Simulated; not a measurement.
Task: YNi₂P₂ in space group I4/mmm (No. 139; P on 4e, Ni on 4d, Y on 2a) is relaxed with PBEsol (plane waves, PAW). What lattice parameters of the conventional cell result?

Result: a = 3.828 Å, c = 9.305 Å.

Task: Give the free coordinates with the occupied sites.

Result: In one choice of origin and axes:

```tsv
atom	site	symmetry	x	y	z
P	4e	4mm	0.0000	0.0000	0.3764
Ni	4d	-4m2	0.0000	0.5000	0.2500
Y	2a	4/mmm	0.0000	0.0000	0.0000
```

Task: Is it a metal or does it have a gap at this level?

Result: No gap at this level.

The workflow started from an entry of the Crystallography Open Database (COD). Whether it is the stable phase at ambient conditions was not checked. Symmetry was held in the PBEsol relaxation; its stability against distortions is not shown here. The workflow began spin-polarised and lost its moments. Scalar-relativistic: spin–orbit coupling is off unless named, which matters more the heavier the elements.

Potentials: the later of the program's two PAW sets.
